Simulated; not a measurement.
**Nb₃Ir: computed property card**

Nb3Ir (Cu3Au type, space group No. 221), a = b = c = 4.057 Å, α = β = γ = 90.00°.

Space group Pm-3m (No. 221), Cu3Au type; conventional cell a = b = c = 4.057 Å, α = β = γ = 90.00°.

Method: DFT-PBEsol with PAW potentials. Structure relaxed to zero pressure with the same functional. Other levels are named where they apply.

Cell and energy:

| Property | Result |
|---|---|
| Volume per atom | 16.69 Å³ |
| Density | 11.71 g/cm³ |
| Formation energy from the elements (no fitted shifts) | -0.11 eV/atom |

Electronic structure:

| Quantity | Result |
|---|---|
| Electronic character | metallic (no gap) |
| Density of states at the Fermi level | 1.0 states/eV per atom (mean over ±0.08 eV) |
| Gap with spin–orbit coupling | none (metallic) |

Mechanics:

| Quantity | Result |
|---|---|
| Bulk modulus (Birch–Murnaghan fit) | 222 GPa |
| Pressure derivative B′ | 4.0 |
| Elastic constants (relaxed ions, GPa) | C11 = 133, C12 = 267, C44 = 5.7 |
| Mechanical stability | unstable (C has a negative eigenvalue) |

Phonons:

| Property | Value |
|---|---|
| Highest zone-centre frequency | 242 cm⁻¹ |
| Zone-centre stability | no imaginary mode at Γ |

The cell is a constructed one: a structure type filled with these elements; neither database checked (COD, Materials Project) lists it. COD files the formula under space group No. 223. Its standing as an ambient phase is unchecked. The cell was relaxed with PBEsol under the symmetry of its start. The run is not spin-polarised. As this level gives no gap, shear constants depend on the k-mesh and smearing (Fermi–Dirac, 0.1 eV here). As this level gives no gap, phonon frequencies hold no LO–TO term and depend on the k-mesh and smearing (Fermi–Dirac, 0.1 eV here). The references are the lowest solids computed at this level, not always the standard phases. Spin–orbit coupling is left out wherever it is not named.

Potentials: the earlier of the program's two PAW sets. The files were generated under PBE; for other functionals the program regenerates the frozen cores, and for LDA and PBEsol the local potential too.
